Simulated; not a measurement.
# Stress against strain in ZrZn

```
CELL_PARAMETERS angstrom
3.33600 0.00000 0.00000
0.00000 3.33600 0.00000
0.00000 0.00000 3.33600
ATOMIC_POSITIONS crystal
Zr 0.50000 0.50000 0.50000
Zn 0.00000 0.00000 0.00000
```

Atom numbers follow the list: Zr1, Zn2.

The cell comes from COD entry 1540230, which wasn't checked; take it as a given geometry.

Level of theory: DFT, PBEsol, all-electron LAPW, scalar-relativistic.

Numerical set-up: a Γ-centred 10×10×10 k mesh, Fermi–Dirac smearing of 0.08 eV, basis error target 0.5 meV/atom, no spin polarisation.

The strain is applied along the Cartesian axes of the cell as listed (γ is the engineering shear, twice εxy = εyz = εzx). Fractional coordinates are held (clamped ions).

σ is the change of stress from the unstrained cell, whose pressure is -4.25 GPa (positive in compression); in σ tension is positive, so slopes are stress–strain coefficients at that pressure. In a metal the k mesh adds noise.

Only quantities that a quadratic follows smoothly over the whole series are listed; rougher ones are left out.

```
      γ  σxy (GPa)
-0.0200      -1.48
-0.0100      -0.71
 0.0000       0.00
 0.0200       1.24
```

**Question.** Fit the series and read off the stiffness at zero strain.

**Answer.** Least-squares fits y = p0 + p1 x + p2 x² to the rows give σxy (GPa): p1 = 68, p2 = -300. So C44 (clamped ions) = 68 GPa.

**Question.** One run, at γ = 0.0100, is withheld. Predict its row.

**Answer.** The fits give 0.65; the run gave 0.65.

Timing: 5 timed runs behind this (inputs of 2 atoms) needed 24 to 28 s of wall time each (median 25 s), on one thread of Arm Neoverse V2 or Intel Xeon Platinum 8488C (Sapphire Rapids). Launch command: `dft run input.yaml --threads 1 --pin off --max-ram 3072MiB --backend cpu --events-out ev --progress --plain --runs-dir out`. The hosts were shared, so the times are rough. The program was a development build.
